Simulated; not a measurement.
**Screening candidate structures of ZrCrC5**

All numbers below come from an electronic-structure code, DFT PBE, scalar-relativistic, plane waves, PAW. The screen uses 420 eV, coarse Γ-centred meshes (up to 0.6 Å⁻¹ on the start cell), Gaussian smearing of 0.2 eV, tolerances of 0.08 eV/Å and 0.8 GPa and 16 steps at most, with the symmetry of each start kept. Magnetic atoms start with parallel moments. Energies are free energies per atom, good to about 0.1 eV/atom between metallic cells, end volumes are rough, and groups of ends are read at 0.1 Å.

The candidates are structure types from databases with the species swapped, cells proposed by chemical analogy and random cells on Wyckoff sites, with guessed sizes. Not shown: 2 further candidates, unfinished, in doubt or set aside.

| # | made from | sites | V start (Å³/atom) |
| --- | --- | --- | --- |
| 1 | CaNi5H cell (Cmmm) | Zr 2a; Cr 2b; C 4i, 2c, 4f | 13.7 |
| 2 | random sites (Cmmm) | Zr 2c; Cr 2a; C 8n, 2d | 15.3 |
| 3 | proposed by analogy (Pmm2) | Zr 1b; Cr 1c; C 2g, 2h, 1a | 12.6 |
| 4 | random sites (P4mm) | Zr 1a; Cr 1b; C 4e, 1b | 13.6 |
| 5 | random sites (P-6m2) | Zr 1a; Cr 1d; C 3j, 2i | 13.7 |
| 6 | random sites (R-3m) | Zr 3a; Cr 3b; C 9e, 6c | 14.5 |
| 7 | random sites (P31m) | Zr 1a; Cr 1a; C 3c, 2b | 13.0 |
| 8 | random sites (P6/mmm) | Zr 1a; Cr 1b; C 3f, 2c | 14.9 |
| 9 | proposed by analogy (P4/mmm) | Zr 1a; Cr 1b; C 4i, 1c | 12.6 |
| 10 | AlAsPt5 cell (P4/mmm) | Zr 1b; Cr 1c; C 4i, 1a | 12.1 |
| 11 | random sites (R-3m) | Zr 3b; Cr 3a; C 9d, 6c | 12.7 |
| 12 | AgPPt5 cell (P4/mmm) | Zr 1c; Cr 1b; C 1a, 4i | 12.2 |
| 13 | random sites (Cmmm) | Zr 2a; Cr 2c; C 4l, 2d, 4f | 14.6 |
| 14 | random sites (P4/mmm) | Zr 1a; Cr 1c; C 4m, 1b | 13.1 |
| 15 | random sites (C2/m) | Zr 2c; Cr 2d; C 8j, 2a | 14.3 |
| 16 | proposed by analogy (P3m1) | Zr 1b; Cr 1a; C 1b, 1a, 1b, 1c, 1c | 12.3 |
| 17 | proposed by analogy (P4/mmm) | Zr 1a; Cr 1d; C 1c, 2h, 2g | 12.6 |
| 18 | random sites (P-4m2) | Zr 1b; Cr 1a; C 2g, 1d, 2f | 12.6 |
| 19 | CaNi5H cell (Cmm2) | Zr 2a; Cr 2b; C 4e, 2b, 4c | 13.6 |
| 20 | MgPPt5 cell (P4/mmm) | Zr 1a; Cr 1d; C 1c, 4i | 12.0 |
| 21 | random sites (P6/mmm) | Zr 1b; Cr 1a; C 3f, 2e | 13.6 |

Task: Rank the ends, and say which starts fall together.

Result: The lowest end, though stopped early, has space group Cmm2 (No. 35) and 9.1 Å³/atom; only candidate 19 reaches it. The lowest start before relaxing, candidate 3, ends close behind. 2 other ends lie within 0.1 eV/atom of it, so the top isn't resolved yet.

| # | E start (eV/atom) | E end (eV/atom) | end group | V end (Å³/atom) | finished | same end as |
| --- | --- | --- | --- | --- | --- | --- |
| 19 | 2.63 | 0.00 | Cmm2 | 9.1 | stopped early | - |
| 3 | 0.42 | 0.03 | Pmm2 | 10.0 | yes | - |
| 16 | 0.50 | 0.08 | P3m1 | 9.9 | yes | - |
| 17 | 0.78 | 0.36 | P4/mmm | 10.5 | yes | - |
| 7 | 2.98 | 0.39 | P31m | 14.1 | stopped early | - |
| 11 | 2.23 | 0.49 | R-3m | 9.4 | yes | - |
| 6 | 1.38 | 0.57 | R-3m | 10.8 | yes | - |
| 4 | 3.52 | 0.68 | P4mm | 12.5 | stopped early | - |
| 9 | 1.07 | 0.82 | P4/mmm | 10.0 | yes | - |
| 15 | 1.91 | 0.83 | C2/m | 11.5 | yes | - |
| 8 | 1.77 | 0.87 | P6/mmm | 17.0 | yes | - |
| 2 | 2.78 | 0.94 | Cmmm | 10.8 | stopped early | - |
| 13 | 1.60 | 0.97 | Cmmm | 10.6 | yes | - |
| 5 | 3.58 | 1.05 | P-6m2 | 18.0 | yes | - |
| 20 | 1.67 | 1.18 | P4/mmm | 9.3 | yes | - |
| 12 | 1.71 | 1.18 | P4/mmm | 9.3 | yes | 20 |
| 10 | 1.89 | 1.34 | P4/mmm | 8.8 | yes | - |
| 14 | 2.46 | 1.36 | P4/mmm | 12.5 | yes | - |
| 18 | 2.82 | 1.77 | P-4m2 | 10.1 | yes | - |
| 21 | 3.55 | 1.93 | P6/mmm | 14.3 | yes | - |
| 1 | 2.67 | 2.14 | Cmmm | 11.1 | yes | - |

Energies count from the lowest end; groups are read at 0.1 Å. Cells stopped early, at the step cap or the time limit, are upper bounds. Ends are matched loosely, so a merged end can be a slightly distorted copy, and ends listed apart can be strained forms of one structure.

Weakly bound directions are ill-defined at this level, which has no dispersion term (P3m1), and this can change margins and order among such cells. Other magnetic orders may lie lower. The runs shown took about 83 CPU minutes on Intel(R) Xeon(R) Processor @ 2.50GHz (Skylake/Cascade Lake), a shared host. Some candidate types were left out of the draw beforehand, so a known form may be missing.
